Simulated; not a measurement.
NbGa3:
```
CELL_PARAMETERS angstrom
     -1.89546     1.89546     4.36082
      1.89546    -1.89546     4.36082
      1.89546     1.89546    -4.36082
ATOMIC_POSITIONS crystal
  Nb 0.00000 0.00000 0.00000
  Ga 0.50000 0.50000 0.00000
  Ga 0.75000 0.25000 0.50000
  Ga 0.25000 0.75000 0.50000
```

Relaxed with r²SCAN. Special points in fractions of this cell's reciprocal vectors: Γ (0.000, 0.000, 0.000); X (0.000, 0.000, 0.500); P (0.250, 0.250, 0.250); N (0.000, 0.500, 0.000); M (0.500, 0.500, -0.500); S (0.297, 0.703, -0.297); S0 (-0.297, 0.297, 0.297); R (-0.094, 0.094, 0.500); G (0.500, 0.500, -0.094).

Problem. List the band energies nearest the Fermi level at these points for DFT-r²SCAN with PAW potentials.

Solution. In eV from the Fermi level; about four levels below and three above (degenerate sets whole), none deeper than 8.9 eV; points with the same levels are listed once.

| k | below | above |
|---|---|---|
| Γ | -2.71 -2.52 -2.52 -0.04 | 0.33 1.69 1.69 |
| X | -4.83 -3.56 -3.51 -2.50 | 1.70 1.99 2.20 |
| P | -5.50 -3.03 -3.03 -2.36 | 0.89 1.70 2.44 |
| N | -4.63 -2.71 -1.56 -0.49 | 1.45 2.34 2.65 |
| M | -3.46 -1.79 -1.79 -1.14 | 0.06 0.06 0.36 |
| S | -2.66 -2.06 -1.73 -0.33 | 0.96 1.22 2.08 |
| R | -4.50 -3.42 -2.83 -2.34 | 1.11 1.95 2.16 |

Space group I4/mmm. The workflow started from a Materials Project entry (that database holds measured and hypothetical structures alike); the Crystallography Open Database files this formula in space group No. 139, but the cells were not matched. Whether it is the stable phase at ambient conditions was not checked. The cell was relaxed with r²SCAN under the symmetry of its start; its stability against distortions is not shown here. No spin polarisation was allowed. Scalar-relativistic: spin–orbit coupling is off unless named, which matters more the heavier the elements.

Potentials: the later of the program's two PAW sets.
